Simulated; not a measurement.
Problem. Band gap from LDA minus that from PBE+D3(BJ) (eV), each on its own relaxed cell (plane waves, PAW; no spin–orbit coupling, no Hubbard U), over 17 phases of the class «layered and molecular crystals»: what sign and size do you expect?

Solution. Mean -0.21 eV, median -0.18 eV, mean absolute 0.22 eV; eight in ten lie between -0.38 and 0.00 eV, and 12 % are above zero.

Some cases that may be named, with their rank among the 17 from the lowest: SiC, P6_3/mmc (Si on 2c, C on 2d) -0.98 eV (rank 1); GeS, Pnma (Ge on 4c, S on 4c) -0.52 eV (rank 2); MgI2, CdI2 type -0.20 eV (rank 7); SnS2, CdI2 type -0.20 eV (rank 8); MoS2, R3m (Mo on 3a, S on 3a, S on 3a) -0.06 eV (rank 13); MoSe2, P6_3/mmc (Mo on 2c, Se on 4f) -0.02 eV (rank 15).

The phases are those computed here, hypothetical ones among them, not a balanced benchmark, and neither functional is the truth. Pairs that end in unlike spin orders or unlike minima (c/a over 6 % apart, 30 % for weakly bound crystals), magnets with 4f shells, solids of gases and phases set aside for tests are left out.

Typed or built starts, not in the databases checked: SiC, P6_3/mmc (Si on 2c, C on 2d). Not the usual ambient phase: SiC, P6_3/mmc (Si on 2c, C on 2d), a hypothetical crystal of flat layers, which LDA draws much closer together (c = 4.65 Å) than PBE+D3(BJ) does (5.22 Å), so its gap difference also reflects unlike cells. Layered crystals computed without a dispersion correction (LDA binds the layers all the same, though not through a true description of dispersion): SiC, P6_3/mmc (Si on 2c, C on 2d) with LDA; GeS, Pnma (Ge on 4c, S on 4c) with LDA; SnS2, CdI2 type with LDA; MgI2, CdI2 type with LDA; MoS2, R3m (Mo on 3a, S on 3a, S on 3a) with LDA; MoSe2, P6_3/mmc (Mo on 2c, Se on 4f) with LDA. Unstable at this level: SiC, P6_3/mmc (Si on 2c, C on 2d) with LDA. All cells were relaxed under the symmetry of their starts (and spin orders); stability against distortions was not tested throughout. Named crystals with no word on spin ran without spin polarisation. Scalar-relativistic: spin–orbit coupling is off unless named, which matters more the heavier the elements.

Potentials: the later of the program's two PAW sets.

The program is a plane-wave DFT code.
